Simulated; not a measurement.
A run. Input:

Input:
```yaml
crystal:
  lattice:
    - [2.8531744766, 0.0, 0.0]
    - [-1.4265872383, 2.4709215782, 0.0]
    - [0.0, 0.0, 14.6173266502]
  atoms:
    - { symbol: Al, position: [0.3333333333, 0.6666666667, 0.75] }
    - { symbol: Al, position: [0.6666666667, 0.3333333333, 0.25] }
    - { symbol: Mo, position: [0.3333333333, 0.6666666667, 0.0956946527] }
    - { symbol: Mo, position: [0.6666666667, 0.3333333333, 0.5956946527] }
    - { symbol: Mo, position: [0.6666666667, 0.3333333333, 0.9043053473] }
    - { symbol: Mo, position: [0.3333333333, 0.6666666667, 0.4043053473] }
    - { symbol: N, position: [0.0, 0.0, 0.0] }
    - { symbol: N, position: [0.0, 0.0, 0.5] }
kpoints:
  mp_grid: { grid: [16, 16, 3] }
  band_path:
    path:
      - [[0.0, 0.0, 0.0], [0.5, 0.0, 0.0], [0.3333333333, 0.3333333333, 0.0], [0.0, 0.0, 0.0], [0.0, 0.0, 0.5], [0.5, 0.0, 0.5], [0.3333333333, 0.3333333333, 0.5], [0.0, 0.0, 0.5]]  # Γ-M-K-Γ-A-L-H-A
      - [[0.5, 0.0, 0.5], [0.5, 0.0, 0.0]]  # L-M
      - [[0.3333333333, 0.3333333333, 0.5], [0.3333333333, 0.3333333333, 0.0]]  # H-K
    npoints: 12
basis: { xc_grid: 2 }
hamiltonian:
  xc: pbe
  pseudopotentials: { paw: { folder: ./paw }, kind: paw }
scf:
  n_extra_bands: 16
  convergence: { dr2_threshold: 0.0000000001 }
  occupations: { method: gaussian, width: 0.05 }
checkpoint: { write: metal.run }
output:
  forces: true
  stress: true
  eigenvalues: true
  cutoff_correction: 700 eV
  dos:
    e_range: [-15.0, 12.0]
    de: 0.05
    nscf_kmesh: { grid: [25, 25, 5] }
    projected: { site_lists: { cell: [Al, Mo, N] } }
```

Output (shortened):

```
Pseudopotential: Al, paw, valence charge 3
Pseudopotential: Mo, paw, valence charge 14
Pseudopotential: N, paw, valence charge 5
Functional definition: PBE
Crystal: 8 atoms, lattice volume = 103.052 Å³
Basis set: ecut = 420 eV, 2017 PW (Γ), exchange–correlation on 40×40×200 points (8 copies of the dense FFT grid, shifted against one another)
Bands: 52, of which v1, the nominal top of the filled ones, is band 36 counted from 1 (35 counted from 0)
Symmetry: 24 space group operations
Space group: P63/mmc (ITA 194), of the structure as read, at distance tolerance 4.7e-5 Å
k-points: 60 of 768
SCF iter   1: F=—  HF=-21680.099265 eV  |F-HF|=—  |Δ(HF+E_count)|=         —  Δρ=1.28e-1  dr2=7.78e1  ethr=3.10e-3  ⟨swp⟩=5.9  Hψ=13283  notcnv=0  defer=38
preconditioner: auto → Kerker (q_TF=auto, 2.570 Å⁻¹)
SCF iter   2: F=—  HF=-21672.983326 eV  |F-HF|=—  |Δ(HF+E_count)|=    7.12e0  Δρ=7.26e-2  dr2=2.93e1  ethr=3.10e-3  ⟨swp⟩=3.6  Hψ=6023  notcnv=0  defer=573
SCF iter   3: F=—  HF=-21669.078187 eV  |F-HF|=—  |Δ(HF+E_count)|=    3.91e0  Δρ=1.43e-2  dr2=1.05e0  ethr=3.10e-3  ⟨swp⟩=3.6  Hψ=6753  notcnv=0  defer=562
SCF iter   4: F=—  HF=-21668.902589 eV  |F-HF|=—  |Δ(HF+E_count)|=   1.76e-1  Δρ=4.02e-3  dr2=4.24e-2  ethr=1.47e-3  ⟨swp⟩=2.2  Hψ=4046  notcnv=0  defer=532
SCF iter   5: F=—  HF=-21668.897083 eV  |F-HF|=—  |Δ(HF+E_count)|=   5.51e-3  Δρ=1.14e-3  dr2=2.07e-3  ethr=5.89e-5  ⟨swp⟩=2.0  Hψ=3482  notcnv=0  defer=525
SCF iter   6: F=—  HF=-21668.896785 eV  |F-HF|=—  |Δ(HF+E_count)|=   2.99e-4  Δρ=2.18e-4  dr2=4.52e-5  ethr=2.88e-6  ⟨swp⟩=2.0  Hψ=3491  notcnv=0  defer=525
SCF iter   7: F=—  HF=-21668.896734 eV  |F-HF|=—  |Δ(HF+E_count)|=   5.03e-5  Δρ=3.74e-5  dr2=1.07e-6  ethr=6.27e-8  ⟨swp⟩=2.1  Hψ=3814  notcnv=0  defer=525
SCF iter   8: F=—  HF=-21668.896738 eV  |F-HF|=—  |Δ(HF+E_count)|=   3.48e-6  Δρ=5.43e-6  dr2=2.77e-8  ethr=1.49e-9  ⟨swp⟩=2.4  Hψ=4266  notcnv=0  defer=525
SCF iter  10: F=-21668.896738 eV  HF=-21668.896738 eV  |F-HF|=1.46e-11  |Δ(HF+E_count)|=  8.73e-11  Δρ=1.67e-7  dr2=2.18e-11  ethr=1.00e-12  ⟨swp⟩=11.4  Hψ=14943  notcnv=0
SCF 1 converged in 10 iterations: F = -21668.896738 eV  dr2 = 2.18e-11
NSCF: frozen V_eff on 111 k-points
NSCF: frozen V_eff on 195 k-points
SCF converged after 10 iterations
Free energy (F): -21668.896738 eV
Harris-Foulkes:  -21668.896738 eV  (|F-HF|=1.46e-11)
Internal energy: -21668.885686 eV  (E = F + TS)
E sigma→0 (E₀):  -21668.891212 eV
Entropy (-TS):   -0.011052 eV (-1.382 meV/atom)
Estimated correction to a cutoff of 700 eV: -0.009814 eV
Fermi energy:    17.162051 eV
--- Per-component energies (eV) ---
  E_band       = -323.110759
  E_kinetic    = 1994.219054
  E_local      = -6101.939388  (includes V_loc(G=0)·N_el)
  E_nonlocal   = 684.717651
  E_hartree    = 2437.196472
  E_xc         = -899.846798
  E_vxc        = -1089.022054  (∫ρ·V_xc dr)
  E_paw        = -14042.144735  (= ΣΔE_a)
  E_vpaw       = -685.480648  (= ΣTr[D̂ρ^β])
  E_aug_tail   = 0.001935  (compensation charges beyond the density's cutoff)
  E_ewald      = -5741.089876
  E_smearing   = -0.011052  (= −TS)
  E_closure    = 0.000000  (closes the sum)
  Σ components = -21668.896738   (vs F -21668.896738, Δ=0.00e0)
  [band-id]    e_kinetic+e_local+e_nonlocal+2·e_hartree+e_vxc+e_vpaw+e_augmentation_tail = -323.110506   (vs E_band -323.110759, Δ=2.52e-4)
--- Forces (eV/Å), atoms counted from 1 ---
  atom   1  Al     0.00000000     0.00000000     0.00000000
  atom   2  Al     0.00000000     0.00000000     0.00000000
  atom   3  Mo     0.00000000     0.00000000     0.00022807
  atom   4  Mo     0.00000000     0.00000000     0.00022807
  atom   5  Mo     0.00000000     0.00000000    -0.00022807
  atom   6  Mo     0.00000000     0.00000000    -0.00022807
  atom   7  N      0.00000000     0.00000000     0.00000000
  atom   8  N      0.00000000     0.00000000     0.00000000
  max |Σ_I F_I| component: 1.39e-17 eV/Å
--- Stress (GPa, compression-positive) ---
       -0.006219       0.000000       0.000000
        0.000000      -0.006219       0.000000
        0.000000       0.000000       0.005625
  P = ⅓ Tr σ = -0.0023 GPa (-0.023 kbar)
--- Band table (eV; the first three rows and the last of 60) ---
  k-point 0: bands = ["-44.4257", "-44.4256", "-44.4007", "-44.4006", "-18.7217", "-18.7177", "-18.4252", "-18.4209", "-18.0187", "-18.0187", "-18.0187", "-18.0187", "-18.0075", "-18.0075", "-18.0074", "-18.0074", "0.3781", "0.3920", "7.5890", "7.9600", …
  k-point 1: bands = ["-44.4256", "-44.4256", "-44.4007", "-44.4007", "-18.7207", "-18.7187", "-18.4241", "-18.4220", "-18.0187", "-18.0187", "-18.0187", "-18.0187", "-18.0075", "-18.0075", "-18.0074", "-18.0074", "0.3816", "0.3885", "7.6629", "7.8424", …
  k-point 2: bands = ["-44.4202", "-44.4201", "-44.3957", "-44.3956", "-18.7128", "-18.7089", "-18.4208", "-18.4167", "-18.0583", "-18.0582", "-18.0453", "-18.0452", "-18.0288", "-18.0287", "-18.0148", "-18.0148", "0.4164", "0.4292", "7.6901", "8.0279", …
  k-point 59: bands = ["-44.2571", "-44.2571", "-44.2552", "-44.2552", "-18.7878", "-18.7877", "-18.7367", "-18.7365", "-18.6459", "-18.6457", "-18.6179", "-18.6178", "-18.3587", "-18.3577", "-18.3391", "-18.3382", "1.4067", "1.4070", "9.9018", "9.9241", …
```

Cost: around 2.1 core-minutes (rough) on shared cores.

Space group P6_3/mmc. The start of the workflow was typed in or built on a structure type; neither database checked (COD, Materials Project) lists it. Its standing as an ambient phase is unchecked. The PBE relaxation kept the symmetry of its start; its stability against distortions is not shown here. The run is not spin-polarised. The volume moved by 16 % from the start of the relaxation. Scalar-relativistic: spin–orbit coupling is off unless named, which matters more the heavier the elements.

Potentials: the earlier of the program's two PAW sets.

The program is a plane-wave DFT code.
